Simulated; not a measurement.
input.yaml

```yaml
crystal:
  lattice:
    - [14.0, 0.0, 0.0]
    - [0.0, 14.4, 0.0]
    - [0.0, 0.0, 14.8]
  atoms:
    - { symbol: Ru, position: [0.5, 0.5, 0.5], spin: 2.0 }
  symmetry: { detect: false, time_reversal: true }
hamiltonian:
  xc: rpbe
  pseudopotentials:
    kind: paw
    paw:
      Ru: "pseudopotentials/Ru.paw"
basis:
  ecutwfc: 420
  fft_grid_basis: typed
kpoints:
  mp_grid: { grid: [1, 1, 1], shift: [0, 0, 0] }
magnetization:
  spin_polarized: true
scf:
  occupations: { method: fermi_dirac, width: 0.01 }
output:
  write_density: true
  write_potential: true
  elf: true
  volumetric_format: npy
```

Terminal output

```
Engine: dft, aarch64-unknown-linux-gnu
Pseudopotentials: kind: paw
Pseudopotential: Ru, paw, valence charge 16, recommended cutoff 420 eV (normal) 
Functional definition: RPBE
  parameter kappa = 0.804
  parameter beta = 0.06672455060314922
  exchange = rpbe_x(kappa = kappa, mu = beta*pi^2/3)
  correlation = pbe_c(beta = beta)
Crystal: 1 atoms, lattice volume = 2983.680 Å³
Basis set: ecut = 420 eV, 58327 PW (Γ)
Bands: 13, of which v1, the nominal top of the filled ones, is band 8 counted from 1 (7 counted from 0)
Symmetry: 1 space group operations
k-points: 1
Non-local potential: Ru, projectors of the file, l = 0: 3, l = 1: 2, l = 2: 2, l = 3: 1
PAW form: soft (Blöchl's): semilocal exchange-correlation on the pseudo side does not see the compensation charge
PAW frozen core: Ru, regenerated for the run's functional, and the local potential with it (the file was generated under x = pbe(κ = 0.804, μ = 0.2195149727645171), c = pbe(β = 0.06672455060314922))
PAW one-centre angular grid: Ru, 590 points (default); XC on 64 Gauss nodes
Initial density: superposition of atomic densities (neutral atoms: chi_scale 0, normalization atom)
Starting moments: Σ|m| = 2 μB on 1 of 1 site
Initial wavefunctions: pseudopotential atomic-orbital guess
Functional: x = rpbe, c = pbe(β = 0.06672455060314922)
iter 1 solved again at ethr=5.69e-5 eV; its pass at ethr=3.10e-3 eV (dr2=9.10e-3 eV) is discarded
SCF iter   1: F=—  HF=-5879.208615 eV  |F-HF|=—  |Δ(HF+E_count)|=         —  Δρ=4.70e-3 (↑4.70e-3 ↓4.33e-3)  dr2=9.82e-3  dr2_m=5.57e-1  M=4.000 μB ∫|m|=4.001 μB  β_m=0.30  ethr=5.69e-5  ⟨swp⟩=2.0  Hψ=220  notcnv=0
Mixer restart at iter 1: flushing history
spin=Collinear: Resta preconditioning applied to the charge; magnetization (m = ρ↑ − ρ↓) channel mixes plain (no charge-response kernel on spin).
SCF iter   2: F=—  HF=-5879.449056 eV  |F-HF|=—  |Δ(HF+E_count)|=         —  Δρ=8.78e-3 (↑3.15e-3 ↓8.78e-3)  dr2=3.95e-1  dr2_m=7.27e-1  M=4.000 μB ∫|m|=4.003 μB  β_m=0.30  ethr=5.69e-5  ⟨swp⟩=3.5  Hψ=55  notcnv=0
Mixer restart at iter 2: flushing history
SCF iter   3: F=—  HF=-5879.715185 eV  |F-HF|=—  |Δ(HF+E_count)|=   2.66e-1  Δρ=6.27e-3 (↑2.16e-3 ↓6.27e-3)  dr2=1.94e-1  dr2_m=3.76e-1  M=4.000 μB ∫|m|=4.005 μB  β_m=0.65  ethr=5.69e-5  ⟨swp⟩=2.5  Hψ=56  notcnv=0
SCF iter   4: F=—  HF=-5879.986336 eV  |F-HF|=—  |Δ(HF+E_count)|=   2.71e-1  Δρ=2.22e-4 (↑2.22e-4 ↓1.29e-4)  dr2=6.48e-4  dr2_m=3.55e-4  M=4.000 μB ∫|m|=4.009 μB  β_m=0.70  ethr=5.69e-5  ⟨swp⟩=4.0  Hψ=93  notcnv=0
SCF iter   5: F=—  HF=-5879.986637 eV  |F-HF|=—  |Δ(HF+E_count)|=   3.01e-4  Δρ=9.67e-5 (↑9.67e-5 ↓3.00e-5)  dr2=2.27e-4  dr2_m=6.07e-5  M=4.000 μB ∫|m|=4.010 μB  β_m=0.71  ethr=4.05e-6  ⟨swp⟩=2.5  Hψ=52  notcnv=0
SCF iter   6: F=—  HF=-5879.986615 eV  |F-HF|=—  |Δ(HF+E_count)|=   2.23e-5  Δρ=2.64e-5 (↑2.64e-5 ↓2.53e-5)  dr2=5.21e-5  dr2_m=8.55e-6  M=4.000 μB ∫|m|=4.010 μB  β_m=0.63  ethr=1.42e-6  ⟨swp⟩=2.5  Hψ=46  notcnv=0
SCF iter   7: F=—  HF=-5879.986607 eV  |F-HF|=—  |Δ(HF+E_count)|=   8.08e-6  Δρ=9.00e-6 (↑7.80e-6 ↓9.00e-6)  dr2=4.13e-6  dr2_m=1.15e-6  M=4.000 μB ∫|m|=4.010 μB  β_m=0.82  ethr=3.26e-7  ⟨swp⟩=2.0  Hψ=34  notcnv=0
SCF iter   8: F=—  HF=-5879.986607 eV  |F-HF|=—  |Δ(HF+E_count)|=   1.42e-7  Δρ=1.83e-6 (↑1.83e-6 ↓1.73e-6)  dr2=1.77e-7  dr2_m=4.43e-8  M=4.000 μB ∫|m|=4.010 μB  β_m=0.87  ethr=2.58e-8  ⟨swp⟩=2.5  Hψ=38  notcnv=0
SCF iter   9: F=-5879.986607 eV  HF=-5879.986607 eV  |F-HF|=1.45e-9  |Δ(HF+E_count)|=  5.82e-11  Δρ=5.87e-7 (↑1.91e-7 ↓5.87e-7)  dr2=3.70e-9  dr2_m=3.13e-9  M=4.000 μB ∫|m|=4.010 μB  ethr=6.25e-10  ⟨swp⟩=1.5  Hψ=97  notcnv=0
SCF 1 converged in 9 iterations: F = -5879.986607 eV  dr2 = 3.70e-9
iteration 9: the least curvature of the free energy that was read at this close is 0.002 (0.100 in the run's own bands): near zero (its residual is 0.005), and the free energy falls along no way that was tried (none was if the reading's last walks met no value under 0.05)
WARN: The output density's exchange-correlation potential varies sharply where the density is thin. Do not read a vacuum level from v_tot or v_xc, or from such a field of the output density. On a cell that repeats whose density bears no net charge and no dipole along the vacuum's axis use v_es (v_loc + v_h of the components); under efield.dipole_correction with no amplitude use v_es + v_field, which holds any external_charges[].barrier, or the levels of the report's work_function block, which leave it out; under a non-zero efield.amplitude the vacuum is tilted and has no level; on a cell that repeats and bears such a dipole with no correction it is tilted too, and efield.dipole_correction with no amplitude gives each side of its ramp a level where efield: is served; in a cell that repeats whose density bears a net charge (total_charge, or a fill off its count) it is curved and has none; of a slab under crystal.periodic whose density bears no net charge use v_es, which has a level on each side, short of where the two are joined; of another it falls or rises all the way out and has none; of a slab beside external_charges read slab_vacuum_level instead, which it has where they leave it neutral. The grid or the basis barely resolves most such structure, and the values can differ between equally converged runs; as a rule a tighter scf.convergence.dr2_threshold does not remove it. Where the density itself ripples (under the LDA too) a higher basis.ecutwfc lessens it. The files hold the spikes' plane waves up to the density's cutoff. Files: v_tot_of_output_density and the like, and their columns of v_z.tsv (output.write_potential); v_xc_of_output_density and the like, and their columns of v_comp_z.tsv (output.write_potential_components). Measured: with its Gaussian average of σ = 0.25 Å subtracted twice, the exchange-correlation potential is over 0.1 eV at 11400 of the grid points where the equally averaged density (valence and model cores) is under 1e-3 e/Å³, and 4.58 eV at the most among them, at an averaged density of 4.9e-4 e/Å³. The input density's (outcome.potential() and, of a run that writes arrays, v_tot and v_xc) is over 0.1 eV, so measured, at 11482 points of its own thin density, 4.59 eV at the most. See output.write_potential in the manual, Limitations
SCF converged after 9 iterations
Magnetization: 4.0000 μB (10.0000 up, 6.0000 down)
Absolute magnetization: 4.0075 μB (∫|ρ↑−ρ↓|, with the PAW one-centre terms)
Spin contamination: 0.0019 ħ² per cell (⟨S²⟩ above its minimum at these occupations)
Per-site moments (μB) at R_I (Å): [(3.999924336352428, 5.775)]
Free energy (F): -5879.986607 eV
Harris-Foulkes:  -5879.986607 eV  (|F-HF|=1.45e-9)
Internal energy: -5879.986607 eV  (E = F + TS)
E sigma→0 (E₀):  -5879.986607 eV
Fermi energy:    -3.626388 eV
--- Per-component energies (eV) ---
  E_band       = -468.248413
  E_kinetic    = 513.848806
  E_local      = -4573.737658  (includes V_loc(G=0)·N_el)
  E_nonlocal   = 351.554746
  E_hartree    = 1849.412601
  E_xc         = -185.810385
  E_vxc        = -231.499446  (∫ρ·V_xc dr)
  E_paw        = -3472.180708  (= ΣΔE_a)
  E_vpaw       = -227.237666  (= ΣTr[D̂ρ^β])
  E_aug_tail   = -0.000167  (compensation charges beyond the density's cutoff)
  E_ewald      = -362.973644
  E_core_change = -0.100197  (= ΣΔE_core)
  E_smearing   = -0.000000  (= −TS)
  E_closure    = 0.000000  (closes the sum)
  Σ components = -5879.986607   (vs F -5879.986607, Δ=0.00e0)
--- Band table (eV) ---
  k-point 0 ↑: bands = ["-76.7686", "-46.8959", "-46.8958", "-46.8957", "-6.0949", "-6.0948", "-6.0948", "-5.3310", "-5.3310", "-4.5203", "-1.0194", "-1.0178", "-1.0160"]
  k-point 0 ↓: bands = ["-74.8293", "-44.7827", "-44.7827", "-44.7827", "-4.0742", "-4.0742", "-3.1839", "-3.1556", "-3.1555", "-3.1555", "-0.2080", "-0.2036", "-0.1988"]
```

Command:

```sh
dft run input.yaml --threads 4 --pin off --max-ram 8192MiB --backend cpu --events-out ev --progress --plain --runs-dir out
```

On 4 threads of Arm Neoverse V2 (shared host) this took about 20 s of wall time and 74 s of CPU time, with 1.6 GiB at the peak.
